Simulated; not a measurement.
An input:

```yaml
crystal:
  lattice:
    - [14.0, 0.0, 0.0]
    - [0.0, 14.4, 0.0]
    - [0.0, 0.0, 14.8]
  atoms:
    - { symbol: Nb, position: [0.5, 0.5, 0.5], spin: 3.0 }
  symmetry: { detect: false, time_reversal: true }
hamiltonian:
  xc: r2scan
  pseudopotentials:
    kind: paw
    paw:
      Nb: "pseudopotentials/Nb.paw"
basis:
  ecutwfc: 500
  fft_grid_basis: typed
kpoints:
  mp_grid: { grid: [1, 1, 1], shift: [0, 0, 0] }
magnetization:
  spin_polarized: true
scf:
  occupations: { method: fermi_dirac, width: 0.01 }
output:
  write_density: true
  write_potential: true
  elf: true
  volumetric_format: npy
```

and its output:

```
Engine: dft, x86_64-unknown-linux-gnu
Pseudopotentials: kind: paw
Pseudopotential: Nb, paw, valence charge 13, recommended cutoff 500 eV (meta_gga) 
Functional definition: r2SCAN
  parameter k0 = 0.174
  parameter k1 = 0.065
  parameter a1 = 4.9479
  exchange = r2scan_x(k0 = k0, k1 = k1, a1 = a1)
  correlation = r2scan_c
Crystal: 1 atoms, lattice volume = 2983.680 Å³
Basis set: ecut = 500 eV, 75747 PW (Γ), exchange–correlation on 432×432×432 points (64 copies of the dense FFT grid, shifted against one another)
Bands: 12, of which v1, the nominal top of the filled ones, is band 7 counted from 1 (6 counted from 0)
Symmetry: 1 space group operations
k-points: 1
Non-local potential: Nb, projectors of the file, l = 0: 3, l = 1: 2, l = 2: 2, l = 3: 1
PAW form: soft (Blöchl's): semilocal exchange-correlation on the pseudo side does not see the compensation charge
PAW frozen core: Nb, regenerated for the run's functional (the file was generated under x = pbe(κ = 0.804, μ = 0.2195149727645171), c = pbe(β = 0.06672455060314922))
PAW one-centre angular grid: Nb, 590 points (default); XC on 160 Gauss nodes
Initial density: superposition of atomic densities (neutral atoms: chi_scale 0, normalization atom)
Starting moments: Σ|m| = 3 μB on 1 of 1 site
Initial wavefunctions: pseudopotential atomic-orbital guess
Functional: x = r2scan, c = r2scan; τ floored in thin density (d = 2e-4 eV/Å³)
iter 1 solved again at ethr=1.81e-4 eV; its pass at ethr=3.10e-3 eV (dr2=2.35e-2 eV) is discarded
SCF iter   1: F=—  HF=-4555.586924 eV  |F-HF|=—  |Δ(HF+E_count)|=         —  Δρ=3.16e-3 (↑3.16e-3 ↓3.11e-3)  dr2=4.74e-3  dr2_τ=3.12e-2  dr2_m=2.67e-1  M=5.000 μB ∫|m|=5.001 μB  β_m=0.45  ethr=1.81e-4  ⟨swp⟩=3.5  Hψ=219  notcnv=0
Mixer restart at iter 1: flushing history
eigensolver tolerance schedule: the retry pair's looser diagonalisation over-reported the residual by 3.96 of it (diagonalisation noise at 0.33 of the residual, at the tolerance the schedule requests for it); recorded, not acted on — ethr = c·dr2/N_el stays at c = 1.0e-1
spin=Collinear: Resta preconditioning applied to the charge; magnetization (m = ρ↑ − ρ↓) channel mixes plain (no charge-response kernel on spin).
SCF iter   2: F=—  HF=-4556.908030 eV  |F-HF|=—  |Δ(HF+E_count)|=         —  Δρ=5.26e-3 (↑5.26e-3 ↓1.71e-3)  dr2=3.89e-1  dr2_τ=1.44e-2  dr2_m=2.60e-1  M=5.000 μB ∫|m|=5.001 μB  β_m=1.00  ethr=3.65e-5  ⟨swp⟩=6.0  Hψ=96  notcnv=0
SCF iter   3: F=—  HF=-4557.189487 eV  |F-HF|=—  |Δ(HF+E_count)|=   2.81e-1  Δρ=9.16e-4 (↑9.16e-4 ↓5.01e-4)  dr2=2.52e-2  dr2_τ=2.07e-3  dr2_m=7.15e-3  M=5.000 μB ∫|m|=5.003 μB  β_m=1.00  ethr=3.85e-4  ⟨swp⟩=6.0  Hψ=95  notcnv=0  defer=2
SCF iter   4: F=—  HF=-4557.184661 eV  |F-HF|=—  |Δ(HF+E_count)|=   4.83e-3  Δρ=3.22e-4 (↑3.14e-4 ↓3.22e-4)  dr2=7.27e-3  dr2_τ=3.67e-4  dr2_m=8.45e-5  M=5.000 μB ∫|m|=5.004 μB  β_m=1.00  ethr=1.94e-4  ⟨swp⟩=4.0  Hψ=60  notcnv=0  defer=4  κ⁻¹=1.0e0(r=1)
SCF iter   5: F=—  HF=-4557.189990 eV  |F-HF|=—  |Δ(HF+E_count)|=   5.33e-3  Δρ=1.71e-4 (↑1.58e-4 ↓1.71e-4)  dr2=1.57e-3  dr2_τ=8.08e-5  dr2_m=6.21e-5  M=5.000 μB ∫|m|=5.004 μB  β_m=1.00  ethr=5.59e-5  ⟨swp⟩=4.5  Hψ=46  notcnv=0  defer=4  κ⁻¹=9.8e-2(r=2)
SCF iter   6: F=—  HF=-4557.192891 eV  |F-HF|=—  |Δ(HF+E_count)|=   2.90e-3  Δρ=9.06e-5 (↑9.06e-5 ↓7.93e-5)  dr2=5.88e-4  dr2_τ=1.16e-5  dr2_m=3.80e-6  M=5.000 μB ∫|m|=5.004 μB  β_m=1.00  ethr=1.21e-5  ⟨swp⟩=6.5  Hψ=91  notcnv=0  defer=2  κ⁻¹=9.7e-3(r=3)
SCF iter   7: F=—  HF=-4557.196057 eV  |F-HF|=—  |Δ(HF+E_count)|=   3.17e-3  Δρ=2.79e-5 (↑2.56e-5 ↓2.79e-5)  dr2=1.25e-4  dr2_τ=1.86e-6  dr2_m=2.48e-6  M=5.000 μB ∫|m|=5.004 μB  β_m=1.00  ethr=4.52e-6  ⟨swp⟩=6.5  Hψ=72  notcnv=0  defer=2  κ⁻¹=2.1e-3(r=4)
SCF iter   8: F=—  HF=-4557.197292 eV  |F-HF|=—  |Δ(HF+E_count)|=   1.24e-3  Δρ=1.10e-5 (↑8.96e-6 ↓1.10e-5)  dr2=1.89e-5  dr2_τ=2.11e-7  dr2_m=5.36e-7  M=5.000 μB ∫|m|=5.004 μB  β_m=1.00  ethr=9.58e-7  ⟨swp⟩=3.5  Hψ=58  notcnv=0  defer=2  κ⁻¹=7.0e-4(r=5)
SCF iter   9: F=—  HF=-4557.197688 eV  |F-HF|=—  |Δ(HF+E_count)|=   3.96e-4  Δρ=4.39e-6 (↑4.39e-6 ↓3.56e-6)  dr2=8.33e-7  dr2_τ=2.81e-8  dr2_m=1.29e-7  M=5.000 μB ∫|m|=5.004 μB  β_m=1.00  ethr=1.45e-7  ⟨swp⟩=3.5  Hψ=59  notcnv=0  defer=2  κ⁻¹=1.2e-4(r=6)
SCF iter  10: F=—  HF=-4557.197726 eV  |F-HF|=—  |Δ(HF+E_count)|=   3.76e-5  Δρ=2.01e-6 (↑2.01e-6 ↓1.73e-6)  dr2=2.78e-7  dr2_τ=5.79e-9  dr2_m=3.52e-9  M=5.000 μB ∫|m|=5.004 μB  β_m=1.00  ethr=6.40e-9  ⟨swp⟩=3.0  Hψ=57  notcnv=0  defer=2  κ⁻¹=3.8e-6(r=7)
SCF iter  11: F=—  HF=-4557.197748 eV  |F-HF|=—  |Δ(HF+E_count)|=   2.23e-5  Δρ=8.89e-7 (↑8.89e-7 ↓8.17e-7)  dr2=5.63e-8  dr2_τ=1.39e-9  dr2_m=1.74e-9  M=5.000 μB ∫|m|=5.004 μB  β_m=1.00  ethr=2.14e-9  ⟨swp⟩=2.5  Hψ=45  notcnv=0  defer=2  κ⁻¹=1.1e-6(r=8)
iter 12 met the thresholds in force, and the SCF goes on: an eigenvalue changes by 34.25 meV, over its tolerance of 10.00 meV (output.eigenvalues, Limitations)
SCF iter  12: F=-4557.197763 eV  HF=-4557.197761 eV  |F-HF|=1.68e-6  |Δ(HF+E_count)|=   1.27e-5  Δρ=5.65e-7 (↑5.65e-7 ↓3.60e-7)  dr2=1.37e-8  dr2_τ=1.15e-10  dr2_m=4.41e-10  M=5.000 μB ∫|m|=5.004 μB  β_m=1.00  ethr=4.33e-10  ⟨swp⟩=9.0  Hψ=209  notcnv=0  κ⁻¹=1.1e-6(r=8)
iter 13 met the thresholds in force, and the SCF goes on: an eigenvalue changes by 35.18 meV, over its tolerance of 10.00 meV (output.eigenvalues, Limitations)
SCF iter  13: F=-4557.197763 eV  HF=-4557.197762 eV  |F-HF|=1.19e-6  |Δ(HF+E_count)|=   5.14e-7  Δρ=4.05e-7 (↑4.05e-7 ↓2.31e-7)  dr2=5.01e-9  dr2_τ=7.10e-11  dr2_m=4.06e-10  M=5.000 μB ∫|m|=5.004 μB  β_m=1.00  ethr=1.05e-10  ⟨swp⟩=5.5  Hψ=138  notcnv=0
Mixer restart at iter 13: flushing history
SCF iter  14: F=-4557.197763 eV  HF=-4557.197763 eV  |F-HF|=1.41e-9  |Δ(HF+E_count)|=   1.20e-6  Δρ=2.83e-7 (↑2.83e-7 ↓3.37e-8)  dr2=1.15e-9  dr2_τ=4.25e-11  dr2_m=5.69e-10  M=5.000 μB ∫|m|=5.004 μB  ethr=3.86e-11  ⟨swp⟩=6.0  Hψ=147  notcnv=0
SCF 1 converged in 14 iterations: F = -4557.197763 eV  dr2 = 1.15e-9
WARN: iteration 14: the free energy's least curvature, by which a run leaves a close that is no minimum, was not read, or the SCF from beside it or across a barrier not made, at this close: the run had been asked to end by then. Run the deck again, in a run directory of its own, to have that done
```

The calculation hadn't finished when its time ran out.

Time and hardware: the run behind this was stopped at its time limit after 20 min of wall time on 4 threads of Intel Xeon Platinum 8259CL (Skylake/Cascade Lake). Command: `dft run input.yaml --threads 4 --pin off --max-ram 10240MiB --backend cpu --events-out ev --progress --plain --runs-dir out`. The host was shared with other jobs. The program was a development build.
